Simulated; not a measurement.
**TeAs: how the k-point mesh moves the results**

All numbers below come from DFT PBE, scalar-relativistic, plane waves, PAW.

```
CELL_PARAMETERS angstrom
-0.05427 2.92907 2.91670
2.92744 -0.05399 2.91643
2.94944 2.95078 -0.07598
ATOMIC_POSITIONS crystal
Te 0.50506 0.49230 0.50862
As 0.99679 0.01047 0.98610
```

- plane-wave cutoff: 420 eV
- occupation rule: Gaussian smearing, 0.1 eV
- spin treatment: unpolarised

The atoms stay fixed while the k-point mesh is varied. ΔE is the energy extrapolated to zero smearing, less that of the reference run (8×8×8). The cell was strained and its atoms displaced at random, so that forces don't vanish. The meshes are Γ-centred. Spin–orbit coupling is left out. Pressure is positive in compression.

Times are rough; the reference took 26 s on 1 thread of Arm Neoverse V1, on a shared host, peak memory 0.53 GiB.

Task: Tried: 1×1×1, 2×2×2, 4×4×4, 6×6×6, 8×8×8. From which k-point mesh on does the energy per atom stay within 100, 10 and 1 meV of the reference?

Result: 4×4×4 for 100 meV, 6×6×6 for 10 meV, none but the reference for 1 meV. The reference itself isn't shown to be converged. At 6×6×6, where the energy is within 10 meV, force components still miss by up to 0.056 eV/Å, where the largest force is 0.364 eV/Å.

```csv
mesh,ΔE (meV/atom),P (GPa),largest change of a force component (eV/Å),irreducible points,wall time (s)
1×1×1,5139,55.52,0.533,1,0.71
2×2×2,919,4.72,2.221,8,1.2
4×4×4,-27.8,0.45,0.046,36,3.3
6×6×6,-4.09,0.06,0.056,112,11
8×8×8,0.00,0.72,0.000,260,26
```